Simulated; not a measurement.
**Calculated with an electronic-structure code: Rb₂H₂Pt, settings compared**

Input:

```yaml
crystal:
  lattice:
    - [5.387221, 0.0, 0.0]
    - [-2.693611, 4.665473, 0.0]
    - [0.0, 0.0, 5.242426]
  atoms:
    - { symbol: H, position: [0.0, 0.0, 0.3794] }
    - { symbol: H, position: [0.0, 0.0, 0.6206] }
    - { symbol: Pt, position: [0.0, 0.0, 0.0] }
    - { symbol: Rb, position: [0.3333, 0.6667, 0.2758] }
    - { symbol: Rb, position: [0.6667, 0.3333, 0.7242] }
  symmetry: { tolerance: 0.0003 }
kpoints:
  mp_grid: { grid: [4, 4, 4], shift: [0, 0, 0] }
magnetization:
  spin_polarized: false
scf:
  occupations: { method: fermi_dirac, width: 0.0248 }
hamiltonian:
  pseudopotentials: { kind: paw }
  xc: pbe
basis:
  ecutwfc: 420
output:
  forces: true
  stress: true
  eigenvalues: true
  write_density: true
  write_potential: true
  elf: true
  volumetric_format: npy
```

Launch command:

```bash
dft run input.yaml --threads 1 --pin off --max-ram 2560MiB --backend cpu --events-out ev --progress --plain --runs-dir out
```

Origin of the cell: a known structure type with other elements, at an estimated volume, so it need not be a known compound.

Output of this run (shortened):

```
SCF iter   1: F=—  HF=-19089.338589 eV  Δρ=6.86e-3  dr2=8.30e-2
SCF iter   2: F=—  HF=-19089.355813 eV  Δρ=9.30e-3  dr2=1.94e-1  defer=8  recentre
SCF iter   3: F=—  HF=-19089.327891 eV  Δρ=4.19e-3  dr2=3.41e-2  defer=8
SCF iter   4: F=—  HF=-19089.320609 eV  Δρ=8.94e-4  dr2=9.44e-4  defer=8
SCF iter   5: F=—  HF=-19089.320736 eV  Δρ=3.96e-4  dr2=1.95e-4  defer=8
SCF iter   6: F=—  HF=-19089.320789 eV  Δρ=1.77e-4  dr2=5.44e-5  defer=8
SCF iter   7: F=—  HF=-19089.320792 eV  Δρ=3.76e-5  dr2=3.65e-6  defer=8
SCF iter   8: F=—  HF=-19089.320792 eV  Δρ=1.58e-5  dr2=5.95e-7  defer=8
SCF iter   9: F=-19089.320792 eV  HF=-19089.320792 eV  Δρ=3.97e-6  dr2=3.46e-8
SCF 1 converged in 9 iterations: F = -19089.320792 eV  dr2 = 3.46e-8
SCF converged after 9 iterations
Free energy (F): -19089.320792 eV
Harris-Foulkes:  -19089.320792 eV  (|F-HF|=1.94e-8)
Internal energy: -19089.315176 eV  (E = F + TS)
E sigma→0 (E₀):  -19089.317984 eV
Entropy (-TS):   -0.005616 eV (-1.123 meV/atom)
Fermi energy:    6.149473 eV
--- Per-component energies (eV) ---
  E_band       = -571.523663
  E_kinetic    = 1048.967615
  E_local      = -4314.881773  (includes V_loc(G=0)·N_el)
  E_nonlocal   = 549.542452
  E_hartree    = 1554.168214
  E_xc         = -539.744005
  E_vxc        = -598.075591  (∫ρ·V_xc dr)
  E_paw        = -14691.617655  (= ΣΔE_a)
  E_vpaw       = -365.419230  (= ΣTr[D̂ρ^β])
  E_aug_tail   = -0.001799  (compensation charges beyond the density's cutoff)
  E_ewald      = -2695.748225
  E_smearing   = -0.005616  (= −TS)
  Σ components = -19089.320792   (vs F -19089.320792, Δ=0.00e0)
--- Forces (eV/Å), atoms counted from 1 ---
  atom   1  H     -0.000000    -0.000000    -1.796572
  atom   2  H      0.000000     0.000000     1.796572
  atom   3  Pt     0.000000     0.000000    -0.000000
  atom   4  Rb     0.000000     0.000000    -0.092868
  atom   5  Rb     0.000000     0.000000     0.092868
  max |Σ_I F_I| component: 4.52e-18 eV/Å
--- Stress (GPa, compression-positive) ---
       -1.216636      -0.000000      -0.000000
       -0.000000      -1.216636       0.000000
       -0.000000      -0.000000      -5.768167
  P = ⅓ Tr σ = -2.7338 GPa (-27.338 kbar)
```

The same input was run again with these changes:

1. `scf.occupations.method` fermi_dirac → gaussian; `scf.occupations.width` 0.0248 → 0.2
2. `scf.mixing.preconditioner` default → ldos; `kpoints.mp_grid.shift` [0, 0, 0] → [0.5, 0.5, 0.5]; `kpoints.mp_grid.grid` [4, 4, 4] → [2, 2, 2]
3. `accuracy` default → low
4. `hamiltonian.xc` pbe → scan0x; `scf.max_iter` default → 50

```csv
run,end,SCF iterations,P (GPa),max force component (eV/Å),moment (μB),ΔE(σ→0) (meV/atom)
base,converged,9,-2.73,1.797,–,0
1,converged,7,-2.73,1.688,–,-0.98
2,converged,8,-2.80,1.202,–,-94.50
3,converged,9,-2.73,1.797,–,0.00
4,input refused,0,–,–,–,–
```

Energies are compared only where functional, datasets, charge and starting cell are the same.

Not properties of the system: run 2 (too coarse or loose: `kpoints.mp_grid.grid` = [2, 2, 2]).

Caveats of the base run: no moments, though an odd count or open d shells may carry them; no spin-orbit coupling, though heavy elements are present; the k mesh is coarse if the cell is a metal.

Run 1: wide smearing.
Run 2: the k mesh keeps only part of the crystal's symmetry.

Time of the base run: 4.2 s on 1 thread of Arm Neoverse V1, with other jobs on the host, peak memory 0.37 GiB, from the program's own first density.
